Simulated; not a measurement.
HfF5: competing structures

The calculation used DFT PBE, scalar-relativistic, plane waves, PAW. All cells share a 420 eV cutoff and Γ-centred k meshes spaced at most about 0.3 Å⁻¹ (about 0.25 or finer for metals, 2π included). No spin polarisation.

The zero of energy is the elements' standard structures at the same level (F₂ as a molecule); no fitted shifts are applied.

These are static total energies at zero pressure. The comparison covers the computed candidates alone. No dispersion correction is applied, so the spacing and binding between layers, chains or molecules are poorly described (Cmmm, Pmmm, P6/mmm at 13.5 Å³/atom), and this can change margins and order among such cells. These runs have no spin–orbit coupling, which can matter for Hf. In Cmmm, Pmmm, P-62m, P6/mmm at 9.6 Å³/atom, P6/mmm at 13.5 Å³/atom and others an odd number of electrons in the primitive cell allows no gap without spin; a larger cell or a magnetic state could open one. A magnetic state wasn't ruled out in cells without spin, among them Cmmm, Pmmm, P-62m, P6/mmm at 9.6 Å³/atom, P6/mmm at 13.5 Å³/atom and others.

Invented guesses were relaxed alike, and ends that match in structure were merged. ΔE counts from the first row. Coordination counts F atoms around Hf (those within 1.25 times the shortest such distance or 1.15 times the sum of covalent radii; a plus sign parts nearer from farther groups). The ends were matched against large subsets of the Crystallography Open Database and the Materials Project, so a missing match doesn't prove that a structure is unreported.

| # | reached from | type and space group | atoms | Å³/atom | coordination | ΔE (meV/atom) | gap on mesh (eV) | in databases |
| --- | --- | --- | --- | --- | --- | --- | --- | --- |
| 1 | random cell | Cmmm (No. 65) | 6 | 19.7 | Hf 6 | 0 | 0.00 | no match |
| 2 | random cell | Pmmm (No. 47) | 6 | 20.1 | Hf 8 | 111 | 0.00 | no match |
| 3 | MgCd5 type (P-62m) | P-62m (No. 189) | 6 | 10.1 | Hf 6+6 | 375 | 0.00 | no match |
| 4 | random cell | P6/mmm (No. 191) | 6 | 9.6 | Hf 2+12 | 536 | 0.00 | no match |
| 5 | random cell | P6/mmm (No. 191) | 6 | 13.5 | Hf 6 | 1022 | 0.00 | no match |
| 6 | ScBe5 type (P6/mmm) | P6/mmm (No. 191) | 6 | 10.3 | Hf 6 | 1284 | 0.00 | no match |

The lowest: Space group Cmmm (No. 65), orthorhombic, a = 4.173 Å, b = 11.062 Å, c = 5.114 Å. Hf has 6 F at 1.99–2.09 Å; around F on a site of symmetry m lies 1 Hf at 1.99 Å; F on a site of symmetry mmm is surrounded by 2 Hf at 2.09 Å. Its energy over the elements is −2.86 eV/atom. A negative formation energy is needed for stability but isn't enough: competing phases decide. An observed structure of this formula, if there is one, may be missing.

```cif
data_structure
_symmetry_space_group_name_H-M 'Cmmm'
_symmetry_Int_Tables_number 65
_cell_length_a 4.1730
_cell_length_b 11.0622
_cell_length_c 5.1144
_cell_angle_alpha 90.000
_cell_angle_beta 90.000
_cell_angle_gamma 90.000
_cell_volume 236.09
loop_
_atom_site_label
_atom_site_type_symbol
_atom_site_symmetry_multiplicity
_atom_site_Wyckoff_symbol
_atom_site_fract_x
_atom_site_fract_y
_atom_site_fract_z
_atom_site_occupancy
Hf1 Hf 2 c 0.50000 0.00000 0.50000 1
F1 F 8 n 0.00000 0.63190 0.76429 1
F2 F 2 d 0.00000 0.00000 0.50000 1
```

The second: Space group Pmmm (No. 47), orthorhombic, a = 3.971 Å, b = 4.156 Å, c = 7.304 Å. Hf has 4 F at 2.02–2.08 Å and 4 F at 2.25 Å; F on a site of symmetry mm2 has 1 Hf at 2.02 Å and 2 F at 2.21 Å; F on a site of symmetry mmm has 2 Hf at 2.08 Å; around F on a second site of symmetry mm2 lie 3 F at 2.11–2.21 Å and 2 Hf at 2.25 Å. Counting F atoms around Hf, the first has Hf 6 and the second has Hf 8. Cells relaxed within their symmetry can be saddle points. Some structure types and database cells were kept out of the candidates from the start, so a known form may be missing.
